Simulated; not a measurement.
# Electric field gradients in InSe

The cell is a structure deposited in the COD whose atoms were relaxed with PBE, the cell held.

```xyz
8
Lattice="4.0500 0.0000 0.0000 -2.0250 3.5074 0.0000 0.0000 0.0000 16.9300" Properties=species:S:1:pos:R:3 pbc="T T T"
In    0.0000    2.3383    2.8322
In    2.0250    1.1691   11.2972
In    0.0000    2.3383    5.6328
In    2.0250    1.1691   14.0978
Se    0.0000    2.3383   10.0191
Se    2.0250    1.1691    1.5541
Se    0.0000    2.3383   15.3759
Se    2.0250    1.1691    6.9109
```

Atom numbers follow the list; atoms alike are taken as one site, whose name carries the number of the first.

The numbers come from a DFT calculation (PBE, plane waves and PAW, scalar-relativistic, 420 eV cutoff, Γ-centred 13×13×3 k-points, Fermi–Dirac smearing 0.05 eV).

Conventions: |V_zz| ≥ |V_yy| ≥ |V_xx|, η = (V_xx − V_yy)/V_zz, C_Q = eQV_zz/h.

In-113: I = 9/2, Q = 761.0 mb. Q values from Pyykkö, Mol. Phys. 116, 1328 (2018).

```csv
site,atoms (order as listed),first shell,"V_xx, V_yy, V_zz (10²¹ V/m²)",η,C_Q (MHz)
In,"1, 2, 3, 4",3 Se at 2.66 Å; also 1 In at 2.80 Å,"5.40, 5.40, -10.80",0.00,-199
Se,"5, 6, 7, 8",3 In at 2.66 Å,"3.53, 3.53, -7.06",0.00,–
```

An axis of threefold or higher order runs through In and Se, so V_zz lies along it and η is zero.

Se has no stable isotope with a ground-state quadrupole moment in the table, so no C_Q is given.

Without spin–orbit coupling (the program notes it for In) the gradients can shift by some per cent, and by up to a factor of two, as the program warns. With a gap of 0.4 eV under a smearing of 0.05 eV the band edges are partly filled, so small gradients can hang on the smearing and the k-mesh.

Cost: the run behind this (8 atoms in its input) took 79 s (wall time) on one thread of Intel Xeon 6975P-C (Granite Rapids), with a peak memory of 0.93 GiB. The command was `dft run input.yaml --threads 1 --pin off --max-ram 3072MiB --backend cpu --events-out ev --progress --plain --runs-dir out`. The host was shared, so the time is rough. The program was a development build.
